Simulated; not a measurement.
Bi2S3: Bi-209 NMR of the central transition

Cell: a Materials Project structure (computed, not necessarily an observed phase).

```cif
data_Bi2S3
_symmetry_space_group_name_H-M 'Pnma'
_symmetry_Int_Tables_number 62
_cell_length_a 11.5936
_cell_length_b 3.9978
_cell_length_c 11.1606
_cell_angle_alpha 90.000
_cell_angle_beta 90.000
_cell_angle_gamma 90.000
loop_
_atom_site_label
_atom_site_type_symbol
_atom_site_symmetry_multiplicity
_atom_site_Wyckoff_symbol
_atom_site_fract_x
_atom_site_fract_y
_atom_site_fract_z
Bi1 Bi 4 c 0.0176 0.2500 0.3263
Bi5 Bi 4 c 0.1565 0.7500 0.0326
S9 S 4 c 0.4518 0.7500 0.3712
S13 S 4 c 0.1216 0.7500 0.4436
S17 S 4 c 0.7106 0.2500 0.3087
```

One atom of each set is listed.

Level of theory: DFT, PBE, plane waves and PAW, scalar-relativistic, 420 eV cutoff, Γ-centred 3×7×3 k-points, Fermi–Dirac smearing 0.02 eV.

Bi-209 has I = 9/2 and Q = -516.0 mb (Pyykkö 2018); at 28.2 T its Larmor frequency is ν₀ = 196.3 MHz (from the bare nuclear moment; shielding lowers the observed one by a per cent or two). Only the quadrupole interaction is simulated: positions count from each site's isotropic chemical shift, and shift anisotropy, dipolar and J coupling are left out.

Simulated pattern of one Bi site (static powder, Gaussian broadening 100 kHz):

```csv
offset (kHz),height
-2119.8,0
-1974.1,22
-1828.4,64
-1682.8,81
-1537.1,100
-1391.5,71
-1245.8,58
-1100.1,52
-954.5,48
-808.8,45
-663.2,43
-517.5,42
-371.9,41
-226.2,41
-80.5,41
65.1,34
210.8,34
356.4,37
502.1,41
647.8,49
793.4,68
939.1,92
1084.7,25
1230.4,0
```

Task: Which |C_Q| and η does the pattern imply?

Result: The pattern spans 3014 kHz before broadening and its centre of gravity is at -529 kHz, which fixes P_Q; the places of the horns and steps fix η. That gives P_Q = 273 MHz, |C_Q| = 273 MHz and η = 0.11, the values that the calculation gives site Bi5 (5 S at 2.60–2.97 Å; also 2 S at 3.41 Å). The other sites have |C_Q| = 137 MHz. The sign of C_Q can't be read from the pattern.

Spin–orbit coupling is left out, which by the program's warning shifts gradients at and beside heavy atoms such as Bi by some per cent, and by up to a factor of two. Newer work puts Q(²⁰⁹Bi) near −420 mb, which would lower these couplings by about a fifth.

The run behind this (20 atoms in its input) took 1.7 min of wall time on 2 threads of Intel Xeon at 2.5 GHz (Skylake/Cascade Lake), with a peak memory of 1.4 GiB. Command: `dft run input.yaml --threads 2 --pin off --max-ram 5120MiB --backend cpu --events-out ev --progress --plain --runs-dir out`. The host was shared, and the program was a development build.
